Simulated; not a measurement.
Fe: predicting SCF behaviour

We look at Fe: an experimental structure (space group Im-3m), with 1 atom per cell. The computed pressure is over 10 GPa in size, so the cell is far from the computed equilibrium volume. Source: COD entry 2300200, which need not be the ambient phase.

```
Fe
1.0
    -1.42016    1.42016    1.42016
     1.42016   -1.42016    1.42016
     1.42016    1.42016   -1.42016
Fe
1
Direct
  0.00000 0.00000 0.00000
```

Numbers behind element symbols give the atom's place in this list.

The calculation used an electronic-structure code, DFT, LDA, PAW, plane waves, scalar-relativistic.

| Setting | Value |
| --- | --- |
| Plane-wave cutoff | 420 eV |
| k-point mesh | 15×15×15 (Γ-centred) |
| Occupations | Fermi–Dirac smearing, 0.1 eV |
| Spin | collinear, starting moments Fe1 4.00 μB |

Site moments are integrals over atomic spheres and don't add up to the total.

The starting density is a sum of atomic densities. β is the mixing step of the charge; the magnetisation has a step of its own, which the program sets unless it is named.

With one magnetic atom in the cell its copies can only be parallel; orders in a larger cell may lie lower. Only one magnetic start was run, with no search, so the state need not be the lowest.

Default run: converged in 8 iterations, spin-polarised, site moments Fe1 2.17 μB, total 2.16 μB per cell, no gap on the k-mesh. The search for lower states is off, and runs that name a mixer don't switch to direct minimisation.

(1) What happens with density-residual threshold 1e-2 eV?

(2) Outcome with direct minimisation (limit 150 iterations)?

(3) Change to Broyden, β 0.5, history 3, no preconditioner (limit 50 iterations). Does it converge, and to what?

(4) What happens with k-point mesh 8x8x8 (limit 50 iterations)?

(5) What happens with linear mixing, β 0.5, no preconditioner (limit 50 iterations)?

(6) Rank these settings by the iterations they needed, fewest first.
A. default SCF settings
B. direct minimisation
C. Broyden, β 0.5, history 3, no preconditioner

Results:

(1) Converged in 5 iterations: a free energy 0.3 meV/atom higher, the program's other tests kept it going past the loose threshold.

(2) Converged in 12 iterations: the same free energy.

(3) Converged in 13 iterations: the same free energy.

(4) Converged in 9 iterations: free energy shifted by +12.0 meV/atom, pressure -19.4 GPa against -18.9.

(5) Not converged after 50 iterations. 

(6) A (8), B (12), C (13).

Cost: 6 timed runs behind this (1 unconverged or failed) lasted 1.2 to 14 s of wall time each (median 3.4 s), on 2 threads of Arm Neoverse N1. Launch command: `dft run input.yaml --threads 2 --pin off --max-ram 5120MiB --backend cpu --events-out ev --progress --plain --runs-dir out`. The hosts were shared with other jobs. The program was a development build.
